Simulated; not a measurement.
Pd5Ge (space group C2/m)

```yaml
crystal:
  lattice:
    - [2.72912, -3.78509, 0.00000]
    - [2.72912, 3.78509, 0.00000]
    - [-1.07867, 0.00000, 8.24017]
  atoms:
    - { symbol: Ge, position: [0.23001, 0.23001, 0.70400] }
    - { symbol: Ge, position: [0.76999, 0.76999, 0.29600] }
    - { symbol: Pd, position: [0.80882, 0.19118, 0.50000] }
    - { symbol: Pd, position: [0.19118, 0.80882, 0.50000] }
    - { symbol: Pd, position: [0.20989, 0.72707, 0.82715] }
    - { symbol: Pd, position: [0.79011, 0.27293, 0.17285] }
    - { symbol: Pd, position: [0.27293, 0.79011, 0.17285] }
    - { symbol: Pd, position: [0.72707, 0.20989, 0.82715] }
    - { symbol: Pd, position: [0.66193, 0.66193, 0.64709] }
    - { symbol: Pd, position: [0.33807, 0.33807, 0.35291] }
    - { symbol: Pd, position: [0.74419, 0.74419, 0.99310] }
    - { symbol: Pd, position: [0.25581, 0.25581, 0.00690] }
```

The slice is a (001) plane (indices of the conventional cell) through the point (0.338, 0.338, 0.353) (fractional), spanned by u = [110] and v = [1 -1 0] in vectors of this cell: u (5.46 Å) and v (7.57 Å, at 90° to u). It covers one period; positions are fractions (u, v).

Computed with LDA (plane waves to 420 eV, PAW, scalar-relativistic). k mesh 9×9×5. These are valence fields of a PAW run, semicore shells included where kept as valence: close to a nucleus they are smooth pseudo fields. Pd5Ge is run without spin polarisation. Pd5Ge was relaxed with its symmetry unable to fall. This structure of Pd5Ge comes from the Materials Project and wasn't matched to a measured cell, so whether it has been observed is unchecked.

Task: Sketch the electron localisation function (ELF) on this plane as a map.

Result: 
```
|xxxx@@%%====**++==..  ..==**++++::..  --%%@@xx|
|xx@@@@**----**++++==--==++****==::....::**@@@@|
|@@@@**--::--++++++++++******++==::......--**%%|
|++==--::::::--==++++++****++==::::::......::==|
|..::::::::::::::--====++==--::::..::::........|
|..................::::::::::..................|
|................    ......................    |
|  ..............        ................      |
|....................    ................    ..|
|::::::....................................::::|
|====--::::..::..........::::::::..::::----==++|
|****==--::::::....::--==++--::..::--====++++++|
|******==--::....::++%%@@@@%%++::::==++++++++++|
|++****++--::....==%%@@xxxx@@%%==--++++++==----|
|::++**++--..  ..**@@xxxxxxxx@@**==++**++--    |
|..==++++==..  ::**@@xxxxxxxx@@##==****++::xxxx|
|::++**++--..  ..**@@xxxxxxxx@@**==++**++--    |
|++****++--::....==%%@@xxxx@@%%==--++++++==----|
|******==--::....::++%%@@@@%%++::::==++++++++++|
|****==--::::::....::--==++--::..::--====++++++|
|====--::::..::..........::::::::..::::----==++|
|::::::....................................::::|
|....................    ................    ..|
|  ..............        ................      |
|................    ......................    |
|..................::::::::::..................|
|..::::::::::::::--====++==--::::..::::........|
|++==--::::::--==++++++****++==::::::......::==|
|@@@@**--::--++++++++++******++==::......--**%%|
|xx@@@@**----**++++==--==++****==::....::**@@@@|
|xxxx@@%%====**++==..  ..==**++++::..  --%%@@xx|
|xxxxxx@@++==**++==  xx  --++++++::..  ==@@xxxx|
```
Scale: ten equal steps from 0.12 (start of ' ') to 0.54 (end of '@'), in the order ' .:-=+*#%@'. Values: electron localisation function (ELF). The map has 23 points along u (two characters each, u = 0 at the left) and 32 along v (v = 0 in the bottom row). Points within 0.5 Å of a nucleus are blanked (x), as the pseudised field means little there.
